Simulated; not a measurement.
Input file for the program:

Input:
```yaml
crystal:
  lattice:
    - [2.2230384824, 1.2834718662, 4.7228402987]
    - [-2.2230384824, 1.2834718662, 4.7228402987]
    - [0.0, -2.5669437324, 4.7228402987]
  atoms:
    - { symbol: Li, position: [0.5966211665, 0.5966211665, 0.5966211665] }
    - { symbol: Li, position: [0.4033788335, 0.4033788335, 0.4033788335] }
    - { symbol: Li, position: [0.0, 0.0, 0.0] }
    - { symbol: Al, position: [0.1963587549, 0.1963587549, 0.1963587549] }
    - { symbol: Al, position: [0.8036412451, 0.8036412451, 0.8036412451] }
kpoints:
  mp_grid: { grid: [11, 11, 11] }
hamiltonian:
  xc: r2scan
  pseudopotentials: { kind: paw }
scf:
  occupations: { method: gaussian, width: 0.1 }
relax:
  f_tol: 0.01
  max_steps: 60
  cell: { stress_tol: 0.015 }
output: { eigenvalues: true }
```

Output (shortened):

```
Pseudopotential: Li, paw, valence charge 3
Pseudopotential: Al, paw, valence charge 3
Functional definition: r2SCAN
Crystal: 5 atoms, lattice volume = 80.851 Å³
Basis set: ecut = 500 eV, 2009 PW (Γ), exchange–correlation on 160×160×160 points (64 copies of the dense FFT grid, shifted against one another)
Bands: 13, of which v1, the nominal top of the filled ones, is band 8 counted from 1 (7 counted from 0)
Symmetry: 12 space group operations
Space group: R-3m (ITA 166), of the structure as read, at distance tolerance 4.3e-5 Å
k-points: 146 of 1331
SCF iter   1: F=—  HF=-1697.154372 eV  |F-HF|=—  |Δ(HF+E_count)|=         —  Δρ=2.87e-3  dr2=5.31e-3  dr2_τ=9.69e-3  ethr=1.77e-3  ⟨swp⟩=5.7  Hψ=12231  notcnv=0
preconditioner: auto → Kerker (q_TF=auto, 2.060 Å⁻¹)
SCF iter   2: F=—  HF=-1697.195261 eV  |F-HF|=—  |Δ(HF+E_count)|=   4.09e-2  Δρ=1.89e-3  dr2=3.16e-3  dr2_τ=2.42e-5  ethr=3.54e-5  ⟨swp⟩=2.0  Hψ=4790  notcnv=0  defer=174
SCF iter   3: F=—  HF=-1697.196782 eV  |F-HF|=—  |Δ(HF+E_count)|=   1.52e-3  Δρ=4.49e-4  dr2=3.42e-4  dr2_τ=4.53e-6  ethr=2.11e-5  ⟨swp⟩=2.0  Hψ=2361  notcnv=0  defer=174
SCF iter   4: F=—  HF=-1697.196829 eV  |F-HF|=—  |Δ(HF+E_count)|=   4.70e-5  Δρ=1.14e-4  dr2=2.37e-5  dr2_τ=1.48e-7  ethr=2.28e-6  ⟨swp⟩=2.7  Hψ=2384  notcnv=0  defer=174
SCF iter   5: F=—  HF=-1697.196840 eV  |F-HF|=—  |Δ(HF+E_count)|=   1.11e-5  Δρ=3.54e-5  dr2=2.21e-6  dr2_τ=1.10e-8  ethr=1.58e-7  ⟨swp⟩=2.0  Hψ=2364  notcnv=0  defer=174
SCF iter   6: F=-1697.196841 eV  HF=-1697.196841 eV  |F-HF|=3.65e-8  |Δ(HF+E_count)|=   1.20e-6  Δρ=6.67e-6  dr2=5.84e-8  dr2_τ=6.22e-10  ethr=6.67e-10  ⟨swp⟩=7.1  Hψ=10784  notcnv=0
SCF 1 converged in 6 iterations: F = -1697.196841 eV  dr2 = 5.84e-8
relax step   1: F+E_penalty+E_count = -1697.19684119 eV  Δ(F+E_penalty+E_count) = +0.000e0 eV  max|allowed force component| = 1.884e-2 eV/Å  Δτ_max = 0.0000 Å  P = +0.029 GPa  Ω = 80.851 Å³  (6 SCF iters, dr2 threshold 1.00e-7 eV, accepted)
Crystal: 5 atoms, lattice volume = 80.938 Å³
Basis set: ecut = 500 eV, 2027 PW (Γ), exchange–correlation on 160×160×160 points (64 copies of the dense FFT grid, shifted against one another)
iter 1 solved again at ethr=1.50e-7 eV; its pass at ethr=3.10e-3 eV (dr2=2.25e-5 eV) is discarded
SCF iter   1: F=—  HF=-1697.196861 eV  |F-HF|=—  |Δ(HF+E_count)|=         —  Δρ=1.33e-4  dr2=2.33e-5  dr2_τ=4.46e-6  ethr=1.50e-7  ⟨swp⟩=2.0  Hψ=13109  notcnv=0
preconditioner: auto → Kerker (q_TF=auto, 2.060 Å⁻¹)
SCF iter   2: F=—  HF=-1697.196876 eV  |F-HF|=—  |Δ(HF+E_count)|=   1.46e-5  Δρ=8.89e-5  dr2=1.14e-5  dr2_τ=4.98e-8  ethr=1.50e-7  ⟨swp⟩=2.1  Hψ=2554  notcnv=0
SCF iter   3: F=—  HF=-1697.196875 eV  |F-HF|=—  |Δ(HF+E_count)|=   5.00e-7  Δρ=1.40e-5  dr2=3.85e-7  dr2_τ=6.35e-9  ethr=7.62e-8  ⟨swp⟩=2.0  Hψ=2545  notcnv=0
SCF iter   4: F=-1697.196875 eV  HF=-1697.196875 eV  |F-HF|=1.62e-8  |Δ(HF+E_count)|=   1.48e-7  Δρ=6.09e-6  dr2=4.60e-8  dr2_τ=2.15e-10  ethr=3.73e-10  ⟨swp⟩=5.0  Hψ=8995  notcnv=0
SCF 2 converged in 4 iterations: F = -1697.196875 eV  dr2 = 4.60e-8
relax step   2: F+E_penalty+E_count = -1697.19687531 eV  Δ(F+E_penalty+E_count) = -3.412e-5 eV  max|allowed force component| = 1.684e-2 eV/Å  Δτ_max = 0.0056 Å  P = -0.013 GPa  Ω = 80.938 Å³  energy of the carried Pulay correction = -3.013e-6 eV  (4 SCF …
Crystal: 5 atoms, lattice volume = 80.897 Å³
iter 1 solved again at ethr=5.24e-8 eV; its pass at ethr=3.10e-3 eV (dr2=7.87e-6 eV) is discarded
SCF iter   1: F=—  HF=-1697.196985 eV  |F-HF|=—  |Δ(HF+E_count)|=         —  Δρ=7.03e-5  dr2=7.89e-6  dr2_τ=5.04e-6  ethr=5.24e-8  ⟨swp⟩=2.0  Hψ=12872  notcnv=0
preconditioner: auto → Kerker (q_TF=auto, 2.060 Å⁻¹)
SCF iter   2: F=—  HF=-1697.197003 eV  |F-HF|=—  |Δ(HF+E_count)|=   1.76e-5  Δρ=4.38e-5  dr2=3.52e-6  dr2_τ=2.71e-8  ethr=5.24e-8  ⟨swp⟩=2.0  Hψ=2725  notcnv=0
SCF iter   3: F=—  HF=-1697.197002 eV  |F-HF|=—  |Δ(HF+E_count)|=   5.85e-7  Δρ=6.64e-6  dr2=7.45e-8  dr2_τ=9.24e-9  ethr=2.35e-8  ⟨swp⟩=2.1  Hψ=2263  notcnv=0
SCF iter   4: F=-1697.197003 eV  HF=-1697.197003 eV  |F-HF|=1.19e-8  |Δ(HF+E_count)|=   8.63e-8  Δρ=3.57e-6  dr2=1.35e-8  dr2_τ=1.26e-10  ethr=3.23e-10  ⟨swp⟩=4.2  Hψ=5691  notcnv=0
SCF 3 converged in 4 iterations: F = -1697.197003 eV  dr2 = 1.35e-8
relax step   3: F+E_penalty+E_count = -1697.19700252 eV  Δ(F+E_penalty+E_count) = -1.272e-4 eV  max|allowed force component| = 4.717e-4 eV/Å  Δτ_max = 0.0025 Å  P = +0.004 GPa  Ω = 80.897 Å³  energy of the carried Pulay correction = -1.580e-6 eV  (4 SCF …
Crystal: 5 atoms, lattice volume = 80.897 Å³
iter 1 solved again at ethr=3.88e-8 eV; its pass at ethr=3.10e-3 eV (dr2=5.82e-6 eV) is discarded
SCF iter   1: F=—  HF=-1697.196985 eV  |F-HF|=—  |Δ(HF+E_count)|=         —  Δρ=3.30e-5  dr2=2.75e-8  dr2_τ=2.30e-10  ethr=3.88e-8  ⟨swp⟩=2.7  Hψ=16886  notcnv=0
preconditioner: auto → Kerker (q_TF=auto, 2.060 Å⁻¹)
SCF iter   2: F=—  HF=-1697.196999 eV  |F-HF|=—  |Δ(HF+E_count)|=   1.40e-5  Δρ=1.67e-5  dr2=1.13e-8  dr2_τ=2.17e-8  ethr=1.83e-10  ⟨swp⟩=2.6  Hψ=3002  notcnv=0
SCF iter   3: F=—  HF=-1697.197004 eV  |F-HF|=—  |Δ(HF+E_count)|=   5.06e-6  Δρ=1.55e-6  dr2=1.06e-9  dr2_τ=1.41e-10  ethr=7.53e-11  ⟨swp⟩=2.0  Hψ=2989  notcnv=0
SCF iter   4: F=—  HF=-1697.197004 eV  |F-HF|=—  |Δ(HF+E_count)|=   3.10e-8  Δρ=3.47e-7  dr2=1.25e-10  dr2_τ=5.81e-12  ethr=7.07e-12  ⟨swp⟩=2.0  Hψ=2525  notcnv=0
SCF iter   5: F=-1697.197004 eV  HF=-1697.197004 eV  |F-HF|=2.27e-12  |Δ(HF+E_count)|=   1.13e-9  Δρ=5.00e-8  dr2=4.23e-12  dr2_τ=1.75e-14  ethr=1.00e-12  ⟨swp⟩=3.7  Hψ=7401  notcnv=0
SCF 4 converged in 5 iterations: F = -1697.197004 eV  dr2 = 4.23e-12
relax step   4: F+E_penalty+E_count = -1697.19700416 eV  Δ(F+E_penalty+E_count) = -1.638e-6 eV  max|allowed force component| = 4.935e-4 eV/Å  Δτ_max = 0.0000 Å  P = +0.004 GPa  Ω = 80.897 Å³  stress off target by 8.32e-3 GPa  SCF on the basis re-selected at …
basis re-selected at this cell: Δ(F+E_penalty+E_count) = -1.638e-6 eV, ΔP =  0.000 GPa vs the last step
the relaxation is at rest under the 12 symmetry operations that the run kept from its start: a minimum is not shown …
SCF converged after 5 iterations
Stability not checked: this state was not tested for a lower state beside it, because too few of the mixer's solves of this state at the end of the SCF gave a …
Free energy (F): -1697.197004 eV
Harris-Foulkes:  -1697.197004 eV  (|F-HF|=2.27e-12)
Internal energy: -1697.192658 eV  (E = F + TS)
E sigma→0 (E₀):  -1697.194831 eV
Entropy (-TS):   -0.004346 eV (-0.869 meV/atom)
Fermi energy:    4.174990 eV
--- Per-component energies (eV) ---
  E_band       = -254.696055
  E_kinetic    = 109.894846
  E_local      = -354.456764  (includes V_loc(G=0)·N_el)
  E_nonlocal   = -79.716313
  E_hartree    = 111.801782
  E_xc         = -102.857872
  E_vxc        = -103.880425  (∫ρ·V_xc dr)
  E_paw        = -1012.062753  (= ΣΔE_a)
  E_vpaw       = -54.920619  (= ΣTr[D̂ρ^β])
  E_aug_tail   = -0.000293  (compensation charges beyond the density's cutoff)
  E_vtau       = 4.779948  (kinetic-family band-sum trace: ∫τ·v_τ [+ j·A + Jᵃ·Aᵃ] dr)
  E_ewald      = -369.675075
  E_core_change = -0.120216  (= ΣΔE_core)
  E_smearing   = -0.004346  (= −TS)
  E_closure    = 0.000000  (closes the sum)
  Σ components = -1697.197004   (vs F -1697.197004, Δ=0.00e0)
  [band-id]    e_kinetic+e_local+e_nonlocal+2·e_hartree+e_vxc+e_vpaw+e_augmentation_tail+e_vtau = -254.696056   (vs E_band -254.696055, Δ=-1.64e-6)
--- Forces (eV/Å), atoms counted from 1 ---
  atom   1  Li     0.00000000     0.00000000    -0.00025620
  atom   2  Li     0.00000000     0.00000000     0.00025620
  atom   3  Li     0.00000000     0.00000000     0.00000000
  atom   4  Al     0.00000000     0.00000000    -0.00049349
  atom   5  Al     0.00000000     0.00000000     0.00049349
  max |Σ_I F_I| component: 5.78e-18 eV/Å
--- Stress (GPa, compression-positive) ---
        0.001978       0.000000       0.000000
        0.000000       0.001978       0.000000
        0.000000       0.000000       0.008325
  P = ⅓ Tr σ = 0.0041 GPa (0.041 kbar)
--- Band table (eV; the first three rows and the last of 146) ---
  k-point 0: bands = ["-43.7028", "-43.5470", "-43.5343", "-4.1990", "2.4303", "3.3557", "4.6579", "4.6579", "6.0275", "6.0275", "6.5504", "8.5814", "8.5814"]
  k-point 1: bands = ["-43.7026", "-43.5471", "-43.5344", "-4.1202", "2.3644", "3.5110", "3.7603", "4.3437", "6.0675", "6.5063", "7.3532", "7.6533", "7.8842"]
  k-point 2: bands = ["-43.7021", "-43.5473", "-43.5347", "-3.8847", "2.0957", "2.5828", "3.8605", "3.9156", "5.8633", "6.7867", "7.0396", "7.4898", "8.7741"]
  k-point 145: bands = ["-43.7024", "-43.5445", "-43.5371", "-3.6988", "-0.3137", "3.5539", "3.9972", "5.5693", "5.9979", "7.3974", "8.2266", "9.2816", "9.3267"]
--- Relaxed structure (3 steps of the walk, 3 accepted, 1 SCFs on fresh bases) ---
  F+E_penalty+E_count = -1697.19700416 eV   max|allowed force component| = 4.935e-4 eV/Å   (the final SCF, on the basis selected at the relaxed cell)
  cell:  # Å, volume = 80.8967 Å³
    - [2.225068831656484, 1.284644088922317, 4.716861283537089]
    - [-2.225068831656484, 1.284644088922317, 4.716861283537089]
    - [0.0, -2.569288177844634, 4.716861283537089]
  atoms:
    - { symbol: Li, position: [0.5967475998270036, 0.5967475998270036, 0.5967475998270036] }
    - { symbol: Li, position: [0.4032524001729962, 0.4032524001729962, 0.4032524001729962] }
    - { symbol: Li, position: [0.0, 0.0, 0.0] }
    - { symbol: Al, position: [0.1961381533069088, 0.1961381533069088, 0.1961381533069088] }
    - { symbol: Al, position: [0.8038618466930912, 0.8038618466930912, 0.8038618466930912] }
```

Cost: roughly 70 core-seconds on shared cores.

The workflow started from a Materials Project entry (that database holds measured and hypothetical structures alike); the Crystallography Open Database copy checked does not list it. The atoms sit near the sites of a slightly distorted bcc lattice, with Li and Al ordered in layers along the threefold axis. Whether it is the stable phase at ambient conditions was not checked. Symmetry was held in the r²SCAN relaxation; whether a distortion lowers the energy is not shown.

Potentials: the later of the program's two PAW sets.

The program is a plane-wave DFT code.
